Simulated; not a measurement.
A relaxation computed with an electronic-structure code, from input to last step.

```yaml
crystal:
  lattice:
    - [-5.0037958078, 5.0037958078, 0.0]
    - [0.0, 5.0037958078, -5.0037958078]
    - [-5.0037958078, 0.0, -5.0037958078]
  atoms:
    - { symbol: Cs, position: [0.5, 0.5, 0.5] }
    - { symbol: Cs, position: [0.0, 0.0, 0.0] }
    - { symbol: Hg, position: [0.75, 0.75, 0.75] }
    - { symbol: Hg, position: [0.25, 0.25, 0.25] }
    - { symbol: F, position: [0.0, 0.5, 0.0] }
    - { symbol: F, position: [0.5, 0.0, 0.5] }
    - { symbol: F, position: [0.0, 0.0, 0.5] }
    - { symbol: Br, position: [0.5, 0.5, 0.0] }
    - { symbol: F, position: [0.5, 0.0, 0.0] }
    - { symbol: Br, position: [0.0, 0.5, 0.5] }
basis:
  ecutwfc: 420
kpoints:
  mp_grid: { grid: [6, 6, 6] }
hamiltonian:
  xc: pbe
scf:
  occupations: { method: gaussian, width: 0.1 }
output:
  forces: true
  stress: true
  eigenvalues: true
relax:
  adjacent_minimum: "off"
  f_tol: 0.015
  max_steps: 60
  cell: { stress_tol: 0.15 }
```

```bash
dft run input.yaml --threads 2 --pin off --max-ram 5120MiB --backend cpu --events-out ev --progress --plain --runs-dir out
```

All numbers below come from DFT PBE, scalar-relativistic, plane waves, PAW.

Of 8 frames 7 are shown, positions in Å and forces in eV/Å; the SCF threshold varies from step to step. Steps run on the plane waves of an earlier cell, with a Pulay correction in the pressure. The basis is chosen afresh for the last frame, the zero of the energies, and at times for earlier ones too; energy and pressure step there, also at an unchanged geometry.

```xyz
10
Lattice="-5.0038 5.0038 0.0000 0.0000 5.0038 -5.0038 -5.0038 0.0000 -5.0038" Properties=species:S:1:pos:R:3:forces:R:3 pbc="T T T" step=1 free_energy_over_end_meV_per_atom=82.31 pressure_GPa=2.27
Cs   -5.0038    5.0038   -5.0038    0.0000    0.0000    0.0000
Cs    0.0000    0.0000    0.0000    0.0000    0.0000    0.0000
Hg   -7.5057    7.5057   -7.5057    0.0000    1.9723   -1.9723
Hg   -2.5019    2.5019   -2.5019    0.0000   -1.9723    1.9723
F     0.0000    2.5019   -2.5019    0.0000    0.0000    0.0000
F    -5.0038    2.5019   -2.5019    0.0000    0.0000    0.0000
F    -2.5019    0.0000   -2.5019    0.0000    0.0000    0.0000
Br   -2.5019    5.0038   -2.5019    0.0000    0.0000    0.0000
F    -2.5019    2.5019    0.0000    0.0000    0.0000    0.0000
Br   -2.5019    2.5019   -5.0038    0.0000    0.0000    0.0000
10
Lattice="-4.9819 5.0544 0.0278 0.0000 5.0266 -5.0266 -4.9819 -0.0278 -5.0544" Properties=species:S:1:pos:R:3:forces:R:3 pbc="T T T" step=2 free_energy_over_end_meV_per_atom=10.42 pressure_GPa=0.22
Cs   -4.9819    5.0266   -5.0266    0.0000    0.0000    0.0000
Cs    0.0000    0.0000    0.0000    0.0000    0.0000    0.0000
Hg   -7.4728    7.6791   -7.6791    0.0000    0.4520   -0.4520
Hg   -2.4909    2.3740   -2.3740    0.0000   -0.4520    0.4520
F     0.0000    2.5133   -2.5133    0.0000    0.0000    0.0000
F    -4.9819    2.5133   -2.5133    0.0000    0.0000    0.0000
F    -2.4909   -0.0139   -2.5272    0.0000    0.0000    0.0000
Br   -2.4909    5.0405   -2.4994    0.0000    0.0000    0.0000
F    -2.4909    2.5272    0.0139    0.0000    0.0000    0.0000
Br   -2.4909    2.4994   -5.0405    0.0000    0.0000    0.0000
10
Lattice="-4.9045 5.0717 0.0193 0.0000 5.0524 -5.0524 -4.9045 -0.0193 -5.0717" Properties=species:S:1:pos:R:3:forces:R:3 pbc="T T T" step=3 free_energy_over_end_meV_per_atom=3.36 pressure_GPa=0.34
Cs   -4.9045    5.0524   -5.0524    0.0000    0.0000    0.0000
Cs    0.0000    0.0000    0.0000    0.0000    0.0000    0.0000
Hg   -7.3568    7.7622   -7.7622    0.0000    0.0684   -0.0684
Hg   -2.4523    2.3426   -2.3426    0.0000   -0.0684    0.0684
F     0.0000    2.5262   -2.5262    0.0000    0.0000    0.0000
F    -4.9045    2.5262   -2.5262    0.0000    0.0000    0.0000
F    -2.4523   -0.0097   -2.5359    0.0000    0.0000    0.0000
Br   -2.4523    5.0621   -2.5166    0.0000    0.0000    0.0000
F    -2.4523    2.5359    0.0097    0.0000    0.0000    0.0000
Br   -2.4523    2.5166   -5.0621    0.0000    0.0000    0.0000
10
Lattice="-4.8450 5.1167 0.0245 0.0000 5.0922 -5.0922 -4.8450 -0.0245 -5.1167" Properties=species:S:1:pos:R:3:forces:R:3 pbc="T T T" step=4 free_energy_over_end_meV_per_atom=1.71 pressure_GPa=0.03
Cs   -4.8450    5.0922   -5.0922    0.0000    0.0000    0.0000
Cs    0.0000    0.0000    0.0000    0.0000    0.0000    0.0000
Hg   -7.2675    7.8326   -7.8326    0.0000   -0.0187    0.0187
Hg   -2.4225    2.3517   -2.3517    0.0000    0.0187   -0.0187
F     0.0000    2.5461   -2.5461    0.0000    0.0000    0.0000
F    -4.8450    2.5461   -2.5461    0.0000    0.0000    0.0000
F    -2.4225   -0.0123   -2.5583    0.0000    0.0000    0.0000
Br   -2.4225    5.1044   -2.5338    0.0000    0.0000    0.0000
F    -2.4225    2.5583    0.0123    0.0000    0.0000    0.0000
Br   -2.4225    2.5338   -5.1044    0.0000    0.0000    0.0000
10
Lattice="-4.8005 5.1389 0.0297 0.0000 5.1092 -5.1092 -4.8005 -0.0297 -5.1389" Properties=species:S:1:pos:R:3:forces:R:3 pbc="T T T" step=5 free_energy_over_end_meV_per_atom=1.39 pressure_GPa=0.03
Cs   -4.8005    5.1092   -5.1092    0.0000    0.0000    0.0000
Cs    0.0000    0.0000    0.0000    0.0000    0.0000    0.0000
Hg   -7.2007    7.8573   -7.8573    0.0000   -0.0114    0.0114
Hg   -2.4002    2.3610   -2.3610    0.0000    0.0114   -0.0114
F     0.0000    2.5546   -2.5546    0.0000    0.0000    0.0000
F    -4.8005    2.5546   -2.5546    0.0000    0.0000    0.0000
F    -2.4002   -0.0149   -2.5694    0.0000    0.0000    0.0000
Br   -2.4002    5.1240   -2.5397    0.0000    0.0000    0.0000
F    -2.4002    2.5694    0.0149    0.0000    0.0000    0.0000
Br   -2.4002    2.5397   -5.1240    0.0000    0.0000    0.0000
10
Lattice="-4.8005 5.1389 0.0297 0.0000 5.1092 -5.1092 -4.8005 -0.0297 -5.1389" Properties=species:S:1:pos:R:3:forces:R:3 pbc="T T T" step=6 free_energy_over_end_meV_per_atom=0.13 pressure_GPa=0.11
Cs   -4.8005    5.1092   -5.1092    0.0000    0.0000    0.0000
Cs    0.0000    0.0000    0.0000    0.0000    0.0000    0.0000
Hg   -7.2007    7.8573   -7.8573    0.0000   -0.0119    0.0119
Hg   -2.4002    2.3610   -2.3610    0.0000    0.0119   -0.0119
F     0.0000    2.5546   -2.5546    0.0000    0.0000    0.0000
F    -4.8005    2.5546   -2.5546    0.0000    0.0000    0.0000
F    -2.4002   -0.0149   -2.5694    0.0000    0.0000    0.0000
Br   -2.4002    5.1240   -2.5397    0.0000    0.0000    0.0000
F    -2.4002    2.5694    0.0149    0.0000    0.0000    0.0000
Br   -2.4002    2.5397   -5.1240    0.0000    0.0000    0.0000
10
Lattice="-4.7813 5.1552 0.0317 0.0000 5.1234 -5.1234 -4.7813 -0.0317 -5.1552" Properties=species:S:1:pos:R:3:forces:R:3 pbc="T T T" step=8 free_energy_over_end_meV_per_atom=0.00 pressure_GPa=0.02
Cs   -4.7813    5.1234   -5.1234    0.0000    0.0000    0.0000
Cs    0.0000    0.0000    0.0000    0.0000    0.0000    0.0000
Hg   -7.1719    7.8772   -7.8772    0.0000   -0.0011    0.0011
Hg   -2.3906    2.3697   -2.3697    0.0000    0.0011   -0.0011
F     0.0000    2.5617   -2.5617    0.0000    0.0000    0.0000
F    -4.7813    2.5617   -2.5617    0.0000    0.0000    0.0000
F    -2.3906   -0.0159   -2.5776    0.0000    0.0000    0.0000
Br   -2.3906    5.1393   -2.5458    0.0000    0.0000    0.0000
F    -2.3906    2.5776    0.0159    0.0000    0.0000    0.0000
Br   -2.3906    2.5458   -5.1393    0.0000    0.0000    0.0000
```

Time: 5.9 min on 2 threads of Intel(R) Xeon(R) Processor @ 2.50GHz (Skylake/Cascade Lake) (shared host), peak memory 0.92 GiB.

Spin–orbit coupling is left out, which can shift energies with elements as heavy as these.